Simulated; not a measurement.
How far is this TaF5 from the hull?

Level of theory: DFT PBE, scalar-relativistic, plane waves, PAW. All cells share a 420 eV cutoff and Γ-centred k meshes spaced about 0.3 Å⁻¹ or finer (0.25 for metals, 2π included). No spin polarisation.

Formation energies are uncorrected and refer to the elements' standard structures at the same level (F₂ as a molecule).

Temperature and zero-point effects are left out. Weakly bound directions are ill-defined at this level, which has no dispersion term (P2_1/m, C2/m), and this can change margins and order among such cells. These runs have no spin–orbit coupling, which can matter for Ta.

The competitors are the elements and 2 reference phases of this chemical system (from databases or known types: TaF3, TaF5), relaxed at the same level; other known phases may be missing.

The candidate was reached from: a cell proposed by chemical analogy.

```cif
data_structure
_symmetry_space_group_name_H-M 'P2_1/m'
_symmetry_Int_Tables_number 11
_cell_length_a 5.5649
_cell_length_b 5.8078
_cell_length_c 7.5766
_cell_angle_alpha 90.000
_cell_angle_beta 99.950
_cell_angle_gamma 90.000
_cell_volume 241.20
loop_
_atom_site_label
_atom_site_type_symbol
_atom_site_symmetry_multiplicity
_atom_site_Wyckoff_symbol
_atom_site_fract_x
_atom_site_fract_y
_atom_site_fract_z
_atom_site_occupancy
Ta1 Ta 2 e 0.10564 0.75000 0.82816 1
F1 F 4 f 0.18983 0.51418 0.68697 1
F2 F 2 e 0.39017 0.75000 0.00218 1
F3 F 2 e 0.76961 0.75000 0.73696 1
F4 F 2 a 0.00000 0.00000 0.00000 1
```

Task: Where does it stand against these competitors?

Result: Too close to call. Its formation energy is -3.237 eV/atom. The lowest competing phase at this composition is this:

```csv
phase,space group,source,share of atoms,ΔE_f (eV/atom)
TaF5,C2/m (No. 12),Materials Project,1.0000,-3.235
```

The candidate lies level with this phase within the noise. The candidate matches no cell in the subsets of the Crystallography Open Database and the Materials Project at hand.
